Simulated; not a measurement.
SnS (space group Pnma)

```yaml
crystal:
  lattice:
    - [21.96359, 0.00000, 0.00000]
    - [0.00000, 3.95429, 0.00000]
    - [0.00000, 0.00000, 4.18376]
  atoms:
    - { symbol: Sn, position: [0.05894, 0.75000, 0.89142] }
    - { symbol: Sn, position: [0.55894, 0.75000, 0.89142] }
    - { symbol: Sn, position: [0.44106, 0.25000, 0.10858] }
    - { symbol: Sn, position: [0.94106, 0.25000, 0.10858] }
    - { symbol: Sn, position: [0.19106, 0.25000, 0.39142] }
    - { symbol: Sn, position: [0.69106, 0.25000, 0.39142] }
    - { symbol: Sn, position: [0.30894, 0.75000, 0.60858] }
    - { symbol: Sn, position: [0.80894, 0.75000, 0.60858] }
    - { symbol: S, position: [0.42693, 0.75000, 0.52561] }
    - { symbol: S, position: [0.92693, 0.75000, 0.52561] }
    - { symbol: S, position: [0.07307, 0.25000, 0.47439] }
    - { symbol: S, position: [0.57307, 0.25000, 0.47439] }
    - { symbol: S, position: [0.32307, 0.25000, 0.02561] }
    - { symbol: S, position: [0.82307, 0.25000, 0.02561] }
    - { symbol: S, position: [0.17693, 0.75000, 0.97439] }
    - { symbol: S, position: [0.67693, 0.75000, 0.97439] }
```

A phonon eigenvector at X = (0.5, 0.0, 0.0) is frozen into this cell: atom i moves by Q times the vector below, so Q is the largest atomic displacement, in Å. The cell is held. It is one choice among 2 degenerate patterns. (q is in reciprocal vectors of the primitive cell; the cell shown is doubled to hold the pattern.)

```
atom      x       y      z
----  -----  ------  -----
Sn1   0.000  -0.042  0.000
Sn2   0.000   0.042  0.000
Sn3   0.000   0.098  0.000
Sn4   0.000  -0.098  0.000
Sn5   0.000   0.089  0.000
Sn6   0.000  -0.089  0.000
Sn7   0.000  -0.126  0.000
Sn8   0.000   0.126  0.000
S9    0.000  -0.832  0.000
S10   0.000   0.832  0.000
S11   0.000   0.389  0.000
S12   0.000  -0.389  0.000
S13   0.000   1.000  0.000
S14   0.000  -1.000  0.000
S15   0.000  -0.678  0.000
S16   0.000   0.678  0.000
```

The numbers are results of LDA (plane waves to 420 eV, PAW, scalar-relativistic), not measurements. k mesh 2×8×8 (Γ-centred), Fermi-Dirac smearing 0.05 eV. Energies are smeared free energies. SnS was relaxed with its symmetry unable to fall. The zero of ΔE is the undisplaced structure.

```json
[
 {"Q (Å)": "-0.180", "ΔE (eV/cell)": "0.377"},
 {"Q (Å)": "-0.120", "ΔE (eV/cell)": "0.168"},
 {"Q (Å)": "-0.060", "ΔE (eV/cell)": "0.042"},
 {"Q (Å)": "0.000", "ΔE (eV/cell)": "0.000"},
 {"Q (Å)": "0.060", "ΔE (eV/cell)": "0.042"},
 {"Q (Å)": "0.120", "ΔE (eV/cell)": "0.168"},
 {"Q (Å)": "0.180", "ΔE (eV/cell)": "0.377"}
]
```

Problem. Which DFPT wavenumber at X = (0.5, 0.0, 0.0) belongs to this mode?
A. 203 cm⁻¹
B. 29 cm⁻¹
C. 64 cm⁻¹
D. 96 cm⁻¹

Solution. A, 203 cm⁻¹. The curvature of the scan gives 202 cm⁻¹

(For displaced atoms, the force is minus the slope of the energy, and its curvature is a force constant, which sets phonon frequencies.)
